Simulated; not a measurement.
BN in space group Fmm2 (No. 42; B on 4a, N on 4a) at seven volumes, the unnamed program at the LDA level (PAW), shape and atoms relaxed at each. One row is withheld.

| V (Å³/atom) | P (GPa) |
|---|---|
| 7.997 | 4.28 |
| 8.260 | 2.35 |
| 8.524 | ? |
| 8.787 | -0.01 |
| 9.051 | -0.66 |
| 9.315 | -1.05 |
| 9.578 | -1.27 |

Question: Fit the shown pressures and predict the withheld one.

Answer: P = (3/2)B₀(x^(7/2) − x^(5/2))[1 + (3/4)(B′ − 4)(x − 1)] with x = (V₀/V)^(2/3). Least squares on the six rows gives V₀ = 8.784 Å³/atom, B₀ = 26.8 GPa, B′ = 12.41. At V = 8.524, x = 1.0202 and P = 0.96 GPa. The run itself gave 0.96 GPa.

The workflow started from a Materials Project entry (that database holds measured and hypothetical structures alike); the Crystallography Open Database copy checked does not list it. It is not the phase usual at ambient conditions (space group No. 186, 194, 216). Symmetry was held in the LDA relaxation. At this level the phase is mechanically unstable. A crystal of weakly bound layers computed without a dispersion correction: the cell and the soft elastic constants depend strongly on that.

Potentials: the earlier of the program's two PAW sets. The files were generated under PBE; for other functionals the program regenerates the frozen cores, and for LDA and PBEsol the local potential too.
